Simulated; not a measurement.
BN (zinc blende, F-43m), a = 3.605 Å, b = 3.605 Å, c = 3.605 Å, α = 90.00°, β = 90.00°, γ = 90.00°; the cell used has 2 atoms.

This is the PBEsol-relaxed structure.

### Question
All from PBEsol in a plane-wave PAW code, unless another level is named. Give the formation energy from the elements (no fitted shifts).

### Answer
-1.34 eV/atom.

### Question
What about the hole effective mass, band 3 of 3 at the edge?

### Answer
0.51 along [100], 0.27 along [110], 0.24 along [111] (mₑ).

### Question
Give the weight of the conduction-edge state by species (Voronoi cells).

### Answer
B 61 %, N 39 %.

The PBEsol relaxation kept the symmetry of its start. The references are the lowest solids computed at this level, not always the standard phases (solids in place of the gases).

Potentials: the earlier of the program's two PAW sets. The files were generated under PBE; for other functionals the program regenerates the frozen cores, and for LDA and PBEsol the local potential too.

Edges and masses are those of Kohn–Sham bands, whose gap is no quasiparticle gap.
